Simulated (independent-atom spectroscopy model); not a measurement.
Simulated microprobe data: single-scattering Monte Carlo (8000 tracks, Dirac elastic cross sections, Joy-Luo stopping), k-ratios against notional pure-element standards, absorption on the way out, no fluorescence or Coster-Kronig feeding. H to Be give no line.

Question: At 15 keV and take-off angle 40° a compound of density 6.465 g/cm³ gives the k-ratios La Lα 0.503, Ge Lα 0.259. It holds only these elements. What is its simplest formula?

Answer: The composition follows by iterating the matrix correction: La₃Ge₅, with mass fractions La 53.5 %, Ge 46.5 %. The matrix corrections, mass fraction over k-ratio, are La 1.06, Ge 1.80; the escaping fractions of the generated X-rays are La 0.93, Ge 0.37.

Run: 0.82 s of CPU time on 1 thread of Intel(R) Xeon(R) Processor @ 2.60GHz (shared host), peak memory 0.87 GiB. The time includes the standards where they had not yet been cached.
